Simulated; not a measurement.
BaCd₂P₂:
```xyz
5
Lattice="4.4231 0.0000 0.0000 -2.2116 3.8305 0.0000 0.0000 0.0000 7.5996" Properties=species:S:1:pos:R:3 pbc="T T T"
Ba     0.0000     0.0000     0.0000
Cd     2.2116     1.2768     2.8066
Cd     0.0000     2.5537     4.7930
P      2.2116     1.2768     5.5663
P      0.0000     2.5537     2.0334
```

Relaxed with r²SCAN. Special points in fractions of this cell's reciprocal vectors: Γ (0.000, 0.000, 0.000); M (0.500, 0.000, 0.000); K (0.333, 0.333, 0.000); A (0.000, 0.000, 0.500); L (0.500, 0.000, 0.500); H (0.333, 0.333, 0.500).

List the band energies nearest the valence-band maximum at these points for r²SCAN in a plane-wave PAW code.

In eV from the valence-band maximum; about four levels below and three above (degenerate sets whole), none deeper than 8.9 eV; points with the same levels are listed once.

```tsv
k	below	above
Γ	-1.08 -1.08 -0.10 0.00 0.00	1.22 1.24 2.39
M	-1.86 -1.80 -1.77 -1.26	1.36 3.40 3.40
K	-3.35 -1.55 -1.55 -1.37	3.29 3.29 3.73 3.73
A	-0.63 -0.63 -0.63 -0.63	1.12 2.20 3.24 3.24
L	-2.36 -2.18 -0.73 -0.71	1.43 2.42 2.84
H	-2.87 -2.05 -1.66 -1.66	2.74 2.74 4.48 4.48
```

Space group P-3m1. The first step of the workflow began from a Materials Project structure, measured or hypothetical; the Crystallography Open Database copy checked does not list it. Whether it is the stable phase at ambient conditions was not checked. The r²SCAN relaxation kept the symmetry of its start; its stability against distortions is not shown here. Spin–orbit coupling is left out wherever it is not named.

Potentials: the later of the program's two PAW sets.
